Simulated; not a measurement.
Values for one crystal, relaxed and computed with DFT-PBEsol with PAW potentials; other levels are named.

```yaml
volume_per_atom: 9.88 Å³
electronic_character: metallic (no gap)
Formation energy from the elements (no fitted shifts): -65 kJ/mol-atom
Density of states at the Fermi level: 0.20 states/eV per atom (mean over ±0.08 eV)
Bulk modulus (Birch–Murnaghan fit): 235 GPa
Pressure derivative B′: 4.2
```

Q: Pick the material that matches.
A. SiGe, NiAs type
B. V3Ge, Fm-3m (Ge on 4a, V on 4b, V on 8c)
C. VSiB, Cmcm (Si on 4c, B on 4c, V on 4c)
D. BAs, CsCl type

A: C, VSiB, Cmcm (Si on 4c, B on 4c, V on 4c)

The start of the workflow was typed in or built on a structure type; neither database checked (COD, Materials Project) lists it. Its standing as an ambient phase is unchecked. The PBEsol relaxation kept the symmetry of its start; its stability against distortions is not shown here. The workflow began spin-polarised and lost its moments. The references are the lowest solids computed at this level, not always the standard phases.

Potentials: the earlier of the program's two PAW sets. The files were generated under PBE; for other functionals the program regenerates the frozen cores, and for LDA and PBEsol the local potential too.
